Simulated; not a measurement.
CoO:
```xyz
4
Lattice="1.4976 0.8646 4.8679 -1.4976 0.8646 4.8679 0.0000 -1.7293 4.8679" Properties=species:S:1:pos:R:3 pbc="T T T"
Co     0.0000     0.0000     0.0000
O      0.0000     0.0000    10.9527
Co     0.0000     0.0000     7.3018
O      0.0000     0.0000     3.6509
```
Starting moments (μB, in the order of the atoms Co O Co O): 2.6 0.0 -2.6 0.0.

Relaxed with r²SCAN. Special points in fractions of this cell's reciprocal vectors: Γ (0.000, 0.000, 0.000); T (0.500, 0.500, 0.500); H2 (0.812, 0.188, 0.500); H0 (0.500, -0.188, 0.188); L (0.500, 0.000, 0.000); S0 (0.344, -0.344, 0.000); S2 (0.656, 0.000, 0.344); F (0.500, 0.000, 0.500).

List the band energies nearest the valence-band maximum at these points for DFT-r²SCAN with PAW potentials.

In eV from the valence-band maximum; about four levels below and three above (degenerate sets whole), none deeper than 8.9 eV; points with the same levels are listed once.

| k | below | above |
|---|---|---|
| Γ ↑ | -1.91 -1.91 -0.90 -0.90 | 1.10 1.93 2.96 2.96 |
| T ↑ | -1.02 -1.02 -0.93 -0.93 | 0.86 2.67 2.67 |
| H2 ↑ | -1.56 -1.25 -0.44 -0.26 | 1.29 2.73 2.77 |
| L ↑ | -1.48 -1.06 -1.01 -0.15 | 1.39 2.66 2.77 |
| S0 ↑ | -1.57 -1.28 -0.43 -0.27 | 1.28 2.75 2.77 |
| F ↑ | -1.53 -1.39 -0.70 0.00 | 1.41 3.00 3.18 |

Space group R-3m (nearly rock salt). The cell lies within 0.08 Å of space group Fm-3m (rock salt), so the lower symmetry may be a remainder of the relaxation or due to the spin order. The cell was relaxed with r²SCAN under the symmetry of its start, as lowered by the spin order. Magnetic state: antiferromagnetic, chosen from 5 collinear starts compared on coarse meshes (ties went to the first, and starts can fall back to one state), not a proven ground state. Textbook magnetic order: antiferromagnetic. Other orbital occupations within this spin state were not tried. No Hubbard U is applied. Point labels and valley counts follow the cell and symmetry of the run, lower than the named group.

Potentials: the earlier of the program's two PAW sets. The files were generated under PBE; for other functionals the program regenerates the frozen cores, and for LDA and PBEsol the local potential too.
